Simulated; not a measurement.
An input:

Input:
```yaml
crystal:
  lattice:
    - [-1.9574361886, 1.9574361886, 7.3668045896]
    - [1.9574361886, -1.9574361886, 7.3668045896]
    - [1.9574361886, 1.9574361886, -7.3668045896]
  atoms:
    - { symbol: Ti, position: [0.1716652343, 0.1716652343, 0.0] }
    - { symbol: Ti, position: [0.8283347657, 0.8283347657, 0.0] }
    - { symbol: Ti, position: [0.5, 0.0, 0.5] }
    - { symbol: Ti, position: [0.0, 0.5, 0.5] }
    - { symbol: Sb, position: [0.3602077042, 0.3602077042, 0.0] }
    - { symbol: Sb, position: [0.6397922958, 0.6397922958, 0.0] }
kpoints:
  mp_grid: { grid: [15, 15, 15] }
  band_path:
    path:
      - [[0.0, 0.0, 0.0], [0.0, 0.0, 0.5], [0.25, 0.25, 0.25], [0.0, 0.5, 0.0], [0.0, 0.0, 0.0], [0.5, 0.5, -0.5], [0.2676504969, 0.7323495031, -0.2676504969]]  # Γ-X-P-N-Γ-M-S
      - [[-0.2676504969, 0.2676504969, 0.2676504969], [0.0, 0.0, 0.0]]  # S_0-Γ
      - [[0.0, 0.0, 0.5], [-0.0353009937, 0.0353009937, 0.5]]  # X-R
      - [[0.5, 0.5, -0.0353009937], [0.5, 0.5, -0.5]]  # G-M
    npoints: 12
hamiltonian:
  xc: r2scan
  pseudopotentials: { kind: paw }
scf:
  n_extra_bands: 12
  convergence: { dr2_threshold: 0.0000000001 }
  occupations: { method: gaussian, width: 0.05 }
checkpoint: { write: metal.run }
output:
  forces: true
  stress: true
  eigenvalues: true
  cutoff_correction: 700 eV
  dos:
    e_range: [-15.0, 12.0]
    de: 0.05
    nscf_kmesh: { grid: [22, 22, 22] }
    projected: { site_lists: { cell: [Sb, Ti] } }
```

Question: How many symmetry operations and irreducible k-points will the run report?

Answer: 16 operations, 288 of 3375 k-points.

Question: With a cutoff of 500 eV, how many plane waves at Γ?

Answer: 2891.

It took about 9 core-minutes (a rough figure) on shared server cores.

Space group I4/mmm. The workflow started from a Materials Project entry (that database holds measured and hypothetical structures alike); the Crystallography Open Database copy checked does not list it. Whether it is the stable phase at ambient conditions was not checked. The r²SCAN relaxation kept the symmetry of its start; its stability against distortions is not shown here. No spin polarisation was allowed. Spin–orbit coupling is left out wherever it is not named.

Potentials: the later of the program's two PAW sets.

The program is a plane-wave DFT code.
